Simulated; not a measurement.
The slice is one period of a {110} plane through atoms; its size isn't given.

Calculation: r2SCAN (plane waves to 500 eV, PAW, scalar-relativistic). These are valence fields of a PAW run, semicore shells included where kept as valence: close to a nucleus they are smooth pseudo fields.

```
|99864211124689|
|88753100013578|
|76542100012456|
|44321000001234|
|33221000001223|
|44332100012334|
|66542100012456|
|88653210123568|
|99864211124689|
|99864211124689|
|99864211124689|
|88653210123568|
|66542100012456|
|44332100012334|
|33221000001223|
|44321000001234|
|76542100012456|
|88753100013578|
|99864211124689|
|99874211124789|
```
Scale: ten equal steps from -1.48 (start of '0') to 0.88 (end of '9'), in the order '0123456789'. Values: log₁₀ of the valence density in e/Å³. The map has 14 points along u (one character each, u = 0 at the left) and 20 along v (v = 0 in the bottom row). The scale is logarithmic, as a density can span decades between atoms and voids.

```
|xxxx9999440000000000449999xx|
|xx99997722000000000022779999|
|9999773300000000000000337799|
|3322110000000000000000001122|
|0000000000000000000000000000|
|5555554422110000001122445555|
|9999887755220000002255778899|
|xx99998877330000003377889999|
|xxxx9999774400000044779999xx|
|xxxxxx998844000000448899xxxx|
|xxxx9999774400000044779999xx|
|xx99998877330000003377889999|
|9999887755220000002255778899|
|5555554422110000001122445555|
|0000000000000000000000000000|
|3322110000000000000000001122|
|9999773300000000000000337799|
|xx99997722000000000022779999|
|xxxx9999440000000000449999xx|
|xxxxxx995500000000005599xxxx|
```
Scale: ten equal steps from 0.02 (start of '0') to 0.86 (end of '9'), in the order '0123456789'. Values: electron localisation function (ELF). The map has 14 points along u (two characters each, u = 0 at the left) and 20 along v (v = 0 in the bottom row). Points within 0.5 Å of a nucleus are blanked (x), as the pseudised field means little there.

Problem. Which relaxed crystal do these maps come from?
A. MgO (rock salt)
B. CaO (rock salt)
C. hypothetical WGe (rock salt)
D. hypothetical YSi (rock salt)

Solution. B, CaO (rock salt). Atoms on the slice: Ca at (0.00, 0.00); O at (0.00, 0.50)

All were relaxed with their symmetry unable to fall. Spin-orbit coupling is left out. WGe is run without spin polarisation. WGe was placed on the rocksalt prototype; in this space group it isn't among the measured cells at hand, so it is a hypothetical phase, unless it forms under other conditions. YSi is run without spin polarisation. YSi was placed on the rocksalt prototype; in this space group it isn't among the measured cells at hand, so it is a hypothetical phase, unless it forms under other conditions.
